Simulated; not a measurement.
Monolayer CrI$_{3}$ (honeycomb of octahedra, P-31m in the vacuum cell, 8 atoms) under equal strain ε along x and y, atoms relaxed, r²SCAN+D4 (plane waves, PAW). Strained cells keep size and symmetry, so buckling is not allowed; words on stability below refer to the unstrained layer.

```csv
ε (%),tension xx (N/m),gap on the k-mesh (eV)
-4,-1.90,1.28
-2,?,?
0,0.01,1.51
2,0.69,1.55
4,1.26,1.55
```

Q: Fit the shown tensions and predict the withheld one.

A: A parabola gives σ = 0.00 + 39.4ε + (-200)ε² N/m, whose slope estimates C11 + C12. At ε = -0.02 that is -0.87 N/m. The run itself gave -0.84 N/m.

Q: Do the same for the gap, with a straight line.

A: E_g = 1.45 + (3.53)ε eV gives 1.38 eV. The run gave 1.42 eV.

A layer that has been made, often on a substrate. The r²SCAN+D4 relaxation kept the symmetry of its start; whether a distortion lowers the energy is not shown. Magnetic state: ferromagnetic, chosen from 4 collinear starts compared on coarse meshes (ties went to the first, and starts can fall back to one state), not a proven ground state. Other orbital occupations within this spin state were not tried. No Hubbard U is applied. Scalar-relativistic: spin–orbit coupling is off unless named, which matters more the heavier the elements.

Potentials: the later of the program's two PAW sets.
